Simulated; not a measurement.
## Is this Ba4Cu3 stable against decomposition?

All numbers below come from an electronic-structure code, DFT PBE, scalar-relativistic, plane waves, PAW. Settings: cutoff 420 eV, Γ-centred meshes spaced at most about 0.3 Å⁻¹, and about 0.25 Å⁻¹ or finer for metals (2π included), Gaussian smearing. No spin polarisation.

Formation energies are uncorrected and refer to the elements' standard structures at the same level.

These are static total energies at zero pressure.

The competitors are the elements and 2 reference phases of this chemical system (from databases or known types: BaCu, BaCu13), relaxed at the same level; other known phases may be missing.

The candidate was reached from: random cell.

```cif
data_structure
_symmetry_space_group_name_H-M 'Pm-3m'
_symmetry_Int_Tables_number 221
_cell_length_a 6.5793
_cell_length_b 6.5793
_cell_length_c 6.5793
_cell_angle_alpha 90.000
_cell_angle_beta 90.000
_cell_angle_gamma 90.000
_cell_volume 284.80
loop_
_atom_site_label
_atom_site_type_symbol
_atom_site_symmetry_multiplicity
_atom_site_Wyckoff_symbol
_atom_site_fract_x
_atom_site_fract_y
_atom_site_fract_z
_atom_site_occupancy
Ba1 Ba 3 c 0.00000 0.50000 0.50000 1
Ba2 Ba 1 a 0.00000 0.00000 0.00000 1
Cu1 Cu 3 d 0.50000 0.00000 0.00000 1
```

The lowest competing mixture at this composition:

| phase | space group | source | share of atoms | ΔE_f (eV/atom) |
| --- | --- | --- | --- | --- |
| Ba | - | element | 0.1429 | -0.0014 |
| BaCu | P6_3/mmc (No. 194) | Materials Project | 0.8571 | -0.084 |

The lowest database cell of Ba (-0.0014) lies slightly below the reference, hence the non-zero entry.

Problem. What are the hull's energy here, the candidate's formation energy and its margin?

Solution. The hull lies at -0.072 eV/atom, the weighted sum of the last column. The candidate has 0.056 eV/atom, which is 128 meV/atom above it. The candidate matches no cell in the subsets of the Crystallography Open Database and the Materials Project at hand. It is metastable at best. Whether it is a true minimum wasn't tested by phonons.
